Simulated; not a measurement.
## BaV₂Co₃H₂O₁₀ — electric field gradients

The cell is a measured structure from the Crystallography Open Database (COD) whose atoms were relaxed with PBE, the cell held.

```yaml
crystal:
  lattice:
    - [2.96050, 1.70925, 7.00533]
    - [-2.96050, 1.70925, 7.00533]
    - [0.00000, -3.41849, 7.00533]
  atoms:
    - { symbol: Ba, position: [0.50000, 0.50000, 0.50000] }
    - { symbol: V, position: [0.08652, 0.08652, 0.08652] }
    - { symbol: V, position: [0.91348, 0.91348, 0.91348] }
    - { symbol: Co, position: [0.50000, 0.50000, 0.00000] }
    - { symbol: Co, position: [0.00000, 0.50000, 0.50000] }
    - { symbol: Co, position: [0.50000, 0.00000, 0.50000] }
    - { symbol: H, position: [0.76145, 0.76145, 0.76145] }
    - { symbol: H, position: [0.23855, 0.23855, 0.23855] }
    - { symbol: O, position: [0.16652, 0.16652, 0.16652] }
    - { symbol: O, position: [0.83348, 0.83348, 0.83348] }
    - { symbol: O, position: [0.22393, 0.73470, 0.22393] }
    - { symbol: O, position: [0.22393, 0.22393, 0.73470] }
    - { symbol: O, position: [0.73470, 0.22393, 0.22393] }
    - { symbol: O, position: [0.77607, 0.26530, 0.77607] }
    - { symbol: O, position: [0.26530, 0.77607, 0.77607] }
    - { symbol: O, position: [0.77607, 0.77607, 0.26530] }
    - { symbol: O, position: [0.71314, 0.71314, 0.71314] }
    - { symbol: O, position: [0.28686, 0.28686, 0.28686] }
```

Atoms are numbered from 1 in the order listed; like atoms form one site, named after its first atom.

Level of theory: DFT, PBE, plane waves and PAW, scalar-relativistic, collinear spin, 420 eV cutoff, Γ-centred 5×5×5 k-points, Fermi–Dirac smearing 0.02 eV. Start moments as typed (μB): 3 on each Co, none on the rest.

V_zz is the principal component of the electric field gradient with the largest magnitude, η = (V_xx − V_yy)/V_zz and C_Q = eQV_zz/h.

137Ba: I = 3/2, Q = 236.0 mb; ⁵¹V: I = 7/2, Q = -52.00 mb; 59Co: I = 7/2, Q = 420.0 mb; ²H: I = 1, Q = 2.858 mb; 17O: I = 5/2, Q = -25.58 mb. Nuclear quadrupole moments: year-2017 set (Pyykkö).

(1) Give the quadrupolar parameters of the distinct sites.

Answers

(1) 

```
site  atoms (order as listed)                                         first shell  V_zz (10²¹ V/m²)     η  C_Q (MHz)
  Ba                        1                                       6 O at 2.83 Å            -17.10  0.00      -97.6
   V                     2, 3                                  4 O at 1.68–1.76 Å             -0.64  0.00      0.799
  Co                  4, 5, 6                                  6 O at 1.97–2.15 Å             -6.44  0.17      -65.4
   H                     7, 8                   1 O at 1.02 Å; also 1 O at 1.51 Å              2.44  0.00      0.169
  O9                    9, 10                   1 V at 1.68 Å; also 1 H at 1.51 Å              2.02  0.00      -1.25
 O11   11, 12, 13, 14, 15, 16  1 V at 1.76 Å, 2 Co at 2.15 Å; also 1 Ba at 2.83 Å             -3.51  0.65       2.17
 O17                   17, 18                       1 H at 1.02 Å, 3 Co at 1.97 Å              6.99  0.00      -4.32
```

An axis of threefold or higher order runs through Ba, V, H, O9 and O17, so V_zz lies along it and η is zero. At O11 V_zz stands upright on the plane through its three neighbours (within 7°).

Without spin–orbit coupling (the program notes it for Ba) the gradients can shift by some per cent, and by up to a factor of two, as the program warns. With these PAW files V_zz is typically within 2 to 3 % of all-electron values, but misses above 10 % occur on Co. The entry's hydrogen positions were far off; the other atoms hardly move on relaxation. With a gap of 0.3 eV on this mesh, small gradients can still move by 0.1 × 10²¹ V/m² or more as the k-mesh gets denser. All moments are parallel here, as the start or the cell imposes; many such compounds order antiparallel, where fields and spin densities carried over to other atoms largely cancel. The magnetic order is the one that the run reached from its start moments, not necessarily the measured one.

The run behind this (18 atoms in its input) took 5.9 min of wall time on 2 threads of Intel Xeon at 2.5 GHz (Skylake/Cascade Lake), with a peak memory of 1.2 GiB. Launch command: `dft run input.yaml --threads 2 --pin off --max-ram 5120MiB --backend cpu --events-out ev --progress --plain --runs-dir out`. The host was shared, so the time is rough. The program was a development build.
